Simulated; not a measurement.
The relaxed structure here is a generated cell of Ta2C: the first start was made by a random draw of sites in a space group, and the end was not matched to a known phase here, so it may be hypothetical. Known forms of Ta2C include space group No. 164.

One stationary structure of Ta$_{2}$C. Space group P4/mmm (No. 123). The numbers are results of PBE (plane waves to 420 eV, PAW, scalar-relativistic), not measurements.

```cif
data_CTa2
_chemical_formula_sum 'C1 Ta2'
_space_group_name_H-M_alt 'P 1'
_space_group_IT_number 1
_cell_length_a 3.07498
_cell_length_b 3.07498
_cell_length_c 4.48052
_cell_angle_alpha 90.000
_cell_angle_beta 90.000
_cell_angle_gamma 90.000
loop_
_space_group_symop_operation_xyz
  'x, y, z'
loop_
_atom_site_label
_atom_site_type_symbol
_atom_site_fract_x
_atom_site_fract_y
_atom_site_fract_z
_atom_site_occupancy
C1 C 0.50000 0.50000 0.50000 1
Ta1 Ta 0.00000 0.00000 0.50000 1
Ta2 Ta 0.50000 0.50000 0.00000 1
```

For Ta2C, the volume per atom is 14.12 Å³ and the density is 14.66 g/cm³. The band gap is zero (metallic) and the density of states at the Fermi level is about 0.40 states/eV/atom (0.05 eV Fermi–Dirac broadening, 15×15×11 k-mesh). The shortest distances comes out as C–Ta 2.17 Å; C–C 3.07 Å; Ta–Ta 3.07 Å. The k-mesh comes out as 15×15×11.

Band energies at high-symmetry points (eV from the Fermi level; labels of this space group; no spin-orbit coupling), from −5 eV up to 1.8 eV:

| point | energies |
|---|---|
| Γ | -3.59 -2.87 -0.47 -0.47 -0.33 -0.02 -0.02 |
| X | -4.65 -4.24 -2.25 -1.84 -1.69 1.56 |
| M | -3.90 -3.50 -3.50 -2.87 -2.87 -1.16 |
| Z | -3.56 -2.76 -1.69 -1.46 -1.46 -0.27 1.68 1.68 |
| R | -2.05 -1.37 0.02 0.23 |
| A | -4.52 -4.02 -4.02 -2.54 -1.73 -1.73 1.42 |

No spin polarisation in the result.

The run could not lose the symmetry of its start: the end is stationary, and may be a saddle point rather than a minimum.

All atoms sit on sites fixed by symmetry, so only the cell could relax.
